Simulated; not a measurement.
A run. Input:

Input:
```yaml
crystal:
  lattice:
    - [3.1697495077, 0.0, 0.0]
    - [-1.5848747539, 2.7450835973, 0.0]
    - [0.0, 0.0, 10.26886]
  atoms:
    - { symbol: Ga, position: [0.6666666667, 0.3333333333, 0.0] }
    - { symbol: N, position: [0.6666666667, 0.3333333333, 0.19245] }
    - { symbol: Ga, position: [0.0, 0.0, 0.253224] }
    - { symbol: N, position: [0.0, 0.0, 0.445675] }
    - { symbol: Ga, position: [0.6666666667, 0.3333333333, 0.506449] }
    - { symbol: N, position: [0.6666666667, 0.3333333333, 0.698899] }
    - { symbol: Al, position: [0.0, 0.0, 0.759673] }
    - { symbol: N, position: [0.0, 0.0, 0.942321] }
kpoints:
  mp_grid: { grid: [9, 9, 3] }
hamiltonian:
  xc: r2scan
  pseudopotentials: { paw: { folder: ./paw }, kind: paw }
scf:
  occupations: { method: gaussian, width: 0.05 }
relax:
  f_tol: 0.02
  max_steps: 150
  cell: {}
output: { eigenvalues: true }
```

Output (shortened):

```
Pseudopotential: Ga, paw, valence charge 13
Pseudopotential: N, paw, valence charge 5
Pseudopotential: Al, paw, valence charge 3
Functional definition: r2SCAN
Crystal: 8 atoms, lattice volume = 89.352 Å³
Basis set: ecut = 500 eV, 2239 PW (Γ), exchange–correlation on 96×96×300 points (64 copies of the dense FFT grid, shifted against one another)
Bands: 39, of which v1, the nominal top of the filled ones, is band 31 counted from 1 (30 counted from 0)
Symmetry: 6 space group operations
Space group: P3m1 (ITA 156), of the structure as read, at distance tolerance 4.5e-5 Å
k-points: 31 of 243 (time reversal used)
SCF 1 converged in 10 iterations: F = -13457.555267 eV  dr2 = 3.76e-8
relax step   1: F+E_penalty+E_count = -13457.55526687 eV  Δ(F+E_penalty+E_count) = +0.000e0 eV  max|allowed force component| = 1.227e0 eV/Å  Δτ_max = 0.0000 Å  P = -0.427 GPa  Ω = 89.352 Å³  (10 SCF iters, dr2 threshold 1.00e-7 eV, accepted)
Crystal: 8 atoms, lattice volume = 89.196 Å³
Basis set: ecut = 500 eV, 2233 PW (Γ), exchange–correlation on 96×96×300 points (64 copies of the dense FFT grid, shifted against one another)
SCF 2 converged in 7 iterations: F = -13457.609061 eV  dr2 = 1.52e-7
relax step   2: F+E_penalty+E_count = -13457.60906118 eV  Δ(F+E_penalty+E_count) = -5.379e-2 eV  max|allowed force component| = 2.765e-1 eV/Å  Δτ_max = 0.0422 Å  P = -0.245 GPa  Ω = 89.196 Å³  energy of the carried Pulay correction = +8.842e-5 eV  (7 SCF …
Crystal: 8 atoms, lattice volume = 89.071 Å³
SCF 3 converged in 6 iterations: F = -13457.612741 eV  dr2 = 1.17e-7
relax step   3: F+E_penalty+E_count = -13457.61274100 eV  Δ(F+E_penalty+E_count) = -3.680e-3 eV  max|allowed force component| = 6.528e-2 eV/Å  Δτ_max = 0.0113 Å  P = +0.008 GPa  Ω = 89.071 Å³  energy of the carried Pulay correction = +1.602e-4 eV  (6 SCF …
Crystal: 8 atoms, lattice volume = 89.033 Å³
SCF 4 converged in 5 iterations: F = -13457.612905 eV  dr2 = 7.74e-8
relax step   4: F+E_penalty+E_count = -13457.61290454 eV  Δ(F+E_penalty+E_count) = -1.635e-4 eV  max|allowed force component| = 6.221e-2 eV/Å  Δτ_max = 0.0044 Å  P = +0.083 GPa  Ω = 89.033 Å³  energy of the carried Pulay correction = +1.816e-4 eV  (5 SCF …
Crystal: 8 atoms, lattice volume = 89.068 Å³
SCF 5 converged in 4 iterations: F = -13457.613084 eV  dr2 = 1.07e-7
relax step   5: F+E_penalty+E_count = -13457.61308427 eV  Δ(F+E_penalty+E_count) = -1.797e-4 eV  max|allowed force component| = 1.398e-2 eV/Å  Δτ_max = 0.0034 Å  P = +0.008 GPa  Ω = 89.068 Å³  energy of the carried Pulay correction = +1.614e-4 eV  (4 SCF …
Crystal: 8 atoms, lattice volume = 89.068 Å³
SCF 6 converged in 6 iterations: F = -13457.612933 eV  dr2 = 3.83e-12
relax step   6: F+E_penalty+E_count = -13457.61293334 eV  Δ(F+E_penalty+E_count) = +1.509e-4 eV  max|allowed force component| = 1.392e-2 eV/Å  Δτ_max = 0.0000 Å  P = +0.008 GPa  Ω = 89.068 Å³  stress off target by 1.74e-2 GPa  SCF on the basis re-selected at …
SCF converged after 6 iterations
Free energy (F): -13457.612933 eV
Harris-Foulkes:  -13457.612933 eV  (|F-HF|=1.82e-12)
Internal energy: -13457.612933 eV  (E = F + TS)
E sigma→0 (E₀):  -13457.612933 eV
Fermi energy:    10.353485 eV
--- Per-component energies (eV) ---
  E_band       = -44.955272
  E_kinetic    = 879.458124
  E_local      = -5596.785117  (includes V_loc(G=0)·N_el)
  E_nonlocal   = -115.436933
  E_hartree    = 3339.276073
  E_xc         = -443.913538
  E_vxc        = -538.034924  (∫ρ·V_xc dr)
  E_paw        = -7029.735902  (= ΣΔE_a)
  E_vpaw       = -1381.891050  (= ΣTr[D̂ρ^β])
  E_aug_tail   = 0.000066  (compensation charges beyond the density's cutoff)
  E_vtau       = 29.182375  (kinetic-family band-sum trace: ∫τ·v_τ [+ j·A + Jᵃ·Aᵃ] dr)
  E_ewald      = -4488.338144
  E_core_change = -2.137563  (= ΣΔE_core)
  E_smearing   =  0.000000  (= −TS)
  E_closure    = 0.000000  (closes the sum)
  Σ components = -13457.612933   (vs F -13457.612933, Δ=0.00e0)
--- Forces (eV/Å), atoms counted from 1 ---
  atom   1  Ga     0.00000000     0.00000000    -0.00574238
  atom   2  N      0.00000000     0.00000000    -0.00891609
  atom   3  Ga     0.00000000     0.00000000     0.01099623
  atom   4  N      0.00000000     0.00000000    -0.00867898
  atom   5  Ga     0.00000000     0.00000000    -0.00297102
  atom   6  N      0.00000000     0.00000000     0.01390416
  atom   7  Al     0.00000000     0.00000000    -0.00556564
  atom   8  N      0.00000000     0.00000000     0.00683477
  max |Σ_I F_I| component: 1.39e-4 eV/Å
--- Stress (GPa, compression-positive) ---
        0.002578       0.000000       0.000000
        0.000000       0.002578       0.000000
        0.000000       0.000000       0.017355
  P = ⅓ Tr σ = 0.0075 GPa (0.075 kbar)
--- Band table (eV; the first three rows and the last of 31) ---
  k-point 0: bands = ["-7.7705", "-7.2060", "-7.0915", "-6.4263", "-4.8493", "-4.8493", "-4.7940", "-4.7940", "-4.7339", "-4.7339", "-4.7117", "-4.5545", "-4.5545", "-4.4860", "-4.4860", "-4.4759", "-4.4313", "-4.4313", "-3.5507", "1.9396", "4.7834", …
  k-point 1: bands = ["-7.7006", "-7.4208", "-6.9452", "-6.4270", "-4.8494", "-4.8494", "-4.7940", "-4.7940", "-4.7656", "-4.7339", "-4.7339", "-4.5546", "-4.5546", "-4.4858", "-4.4858", "-4.4314", "-4.4314", "-4.2823", "-3.7289", "2.3710", "3.6078", …
  k-point 2: bands = ["-7.6460", "-7.1225", "-7.0082", "-6.3658", "-4.8273", "-4.8246", "-4.7825", "-4.7708", "-4.7280", "-4.7095", "-4.6643", "-4.5615", "-4.5555", "-4.5297", "-4.4863", "-4.4513", "-4.4302", "-4.3627", "-3.4714", "2.1227", "4.7588", …
  k-point 30: bands = ["-6.7035", "-6.6575", "-6.4093", "-5.6977", "-4.7851", "-4.6762", "-4.6738", "-4.6192", "-4.5887", "-4.5702", "-4.5516", "-4.5108", "-4.5074", "-4.4987", "-4.4699", "-4.0387", "-3.0048", "-2.9195", "-2.8650", "2.8638", "3.0791", …
--- Relaxed structure (5 steps of the walk, 5 accepted, 1 SCFs on fresh bases) ---
  F+E_penalty+E_count = -13457.61293334 eV   max|allowed force component| = 1.392e-2 eV/Å   (the final SCF, on the basis selected at the relaxed cell)
  cell:  # Å, volume = 89.0685 Å³
    - [3.1633288455304784, 2.880903317765876e-11, 0.0]
    - [-1.5816644227901886, 2.7395231407390903, 0.0]
    - [0.0, 0.0, 10.277907838107213]
  atoms:
    - { symbol: Ga, position: [0.6666666666666666, 0.33333333333333337, 0.0027775649667288677] }
    - { symbol: N, position: [0.6666666666666666, 0.33333333333333337, 0.19292091618806292] }
    - { symbol: Ga, position: [-2.7755575615628914e-17, 0.0, 0.25544062577804183] }
    - { symbol: N, position: [-2.7755575615628914e-17, 0.0, 0.44567789316696904] }
    - { symbol: Ga, position: [0.6666666666666666, 0.33333333333333337, 0.5085785268585413] }
    - { symbol: N, position: [0.6666666666666666, 0.33333333333333337, 0.6992972626229371] }
    - { symbol: Al, position: [-2.7755575615628914e-17, 0.0, 0.7549785234468048] }
    - { symbol: N, position: [-2.7755575615628914e-17, 0.0, 0.9390196869719141] }
```

Cost: around 2.1 core-minutes (rough) on shared cores.

The start of the workflow was typed in or built on a structure type; neither database checked (COD, Materials Project) lists it. Whether it is the stable phase at ambient conditions was not checked. The cell was relaxed with r²SCAN under the symmetry of its start; whether a distortion lowers the energy is not shown. Scalar-relativistic: spin–orbit coupling is off unless named, which matters more the heavier the elements.

Potentials: the earlier of the program's two PAW sets. The files were generated under PBE; for other functionals the program regenerates the frozen cores, and for LDA and PBEsol the local potential too.

The program is a plane-wave DFT code.
